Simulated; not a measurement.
Data sheet: TaS₂ (DFT)

TaS2:
```yaml
crystal:
  lattice:
    - [3.34077, 0.00000, 0.00000]
    - [-1.67039, 2.89319, 0.00000]
    - [0.00000, 0.00000, 14.87141]
  atoms:
    - { symbol: Ta, position: [0.66667, 0.33333, 0.25000] }
    - { symbol: Ta, position: [0.33333, 0.66667, 0.75000] }
    - { symbol: S, position: [0.00000, 0.00000, 0.35509] }
    - { symbol: S, position: [0.00000, 0.00000, 0.64491] }
    - { symbol: S, position: [0.00000, 0.00000, 0.85509] }
    - { symbol: S, position: [0.00000, 0.00000, 0.14491] }
```

Space group P6_3/mmc (No. 194); conventional cell a = 3.3408 Å, b = 3.3408 Å, c = 14.8714 Å, α = 90.00°, β = 90.00°, γ = 120.00°.

Method: DFT-PBE with PAW potentials. Structure relaxed to zero pressure with the same functional. Other levels are named where they apply.

### Cell and energy

| Property | Result |
|---|---|
| Volume per atom | 23.96 Å³ |
| Density | 5.66 g/cm³ |
| Formation energy from the elements (no fitted shifts) | -1.06 eV/atom |

### Electronic structure

| Item | Result |
|---|---|
| Electronic character | metallic (no gap) |
| Density of states at the Fermi level | 0.82 states/eV per atom (mean over ±0.08 eV) |

The workflow started from a Materials Project entry (that database holds measured and hypothetical structures alike); the Crystallography Open Database files this formula in space group No. 194, but the cells were not matched. It is not the phase usual at ambient conditions (space group No. 164). The PBE relaxation kept the symmetry of its start; whether a distortion lowers the energy is not shown. No spin polarisation was allowed. A crystal of weakly bound layers computed without a dispersion correction: the cell and the soft elastic constants depend strongly on that. The references are the lowest solids computed at this level, not always the standard phases. Spin–orbit coupling is left out wherever it is not named.

Potentials: the later of the program's two PAW sets.
